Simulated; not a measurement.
The relaxed structure here is a generated cell of CoSi2: the first start was made by a random draw of sites in a space group, and the end was not matched to a known phase here, so it may be hypothetical. Known forms of CoSi2 include space group No. 225.

The end point of a relaxation of CoSi$_{2}$. Space group P6₃/mmc (No. 194). Computed with PBE (plane waves to 420 eV, PAW, scalar-relativistic).

```cif
data_Co2Si4
_chemical_formula_sum 'Co2 Si4'
_space_group_name_H-M_alt 'P63/mmc'
_space_group_IT_number 194
_space_group_name_Hall '-P 6c 2c'
_cell_length_a 3.74971
_cell_length_b 3.74971
_cell_length_c 9.20083
_cell_angle_alpha 90.000
_cell_angle_beta 90.000
_cell_angle_gamma 120.000
loop_
_atom_site_label
_atom_site_type_symbol
_atom_site_symmetry_multiplicity
_atom_site_Wyckoff_symbol
_atom_site_fract_x
_atom_site_fract_y
_atom_site_fract_z
_atom_site_occupancy
Co1 Co 2 c 0.33333 0.66667 0.25000 1
Si1 Si 2 b 0.00000 0.00000 0.25000 1
Si2 Si 2 a 0.00000 0.00000 0.00000 1
```

| Quantity | Value |
|---|---|
| Volume per atom | 18.67 Å³ |
| Band gap | no gap (metallic) |
| Density of states at the Fermi level | about 0.91 states/eV/atom (0.05 eV Fermi–Dirac broadening, 14×14×5 k-mesh) |
| Magnetic moment | zero (the starting moments vanished) |
| Shortest distances | Co–Si 2.16 Å; Si–Si 2.30 Å |
| k-mesh | 14×14×5 |

Band energies at high-symmetry points (eV from the Fermi level; labels of this space group; no spin-orbit coupling), from −5 eV up to 0.9 eV:

| point | energies |
|---|---|
| Γ | -4.73 -4.70 -3.03 -3.03 -2.91 -2.91 -1.33 -1.14 -1.14 -1.08 -1.08 0.05 |
| M | -4.33 -4.13 -2.94 -2.80 -2.19 -2.00 -1.66 -1.55 -1.44 -1.23 -1.21 -1.01 -0.44 -0.29 0.14 0.78 |
| K | -4.24 -4.05 -4.05 -2.87 -2.84 -2.84 -2.37 -2.37 -1.80 -1.80 -1.17 -1.17 -0.86 -0.73 -0.53 -0.53 0.08 0.15 |
| A | -2.97 -2.97 -2.97 -2.97 -2.13 -2.13 -1.11 -1.11 -1.11 -1.11 0.72 0.72 |
| L | -4.68 -4.68 -2.11 -2.11 -2.00 -2.00 -1.72 -1.72 -1.39 -1.39 -1.16 -1.16 0.13 0.13 0.25 0.25 |
| H | -3.91 -3.91 -3.31 -3.31 -2.03 -2.03 -1.81 -1.81 -1.51 -1.51 -1.13 -1.13 -0.41 -0.41 -0.20 -0.20 |

No spin polarisation in the result: the starting moments vanished. A magnetic state may lie lower.

The run could not lower the symmetry of its start; a shaken copy of this end point relaxes with PBE to Pm (No. 6), 1.09 eV/atom lower.
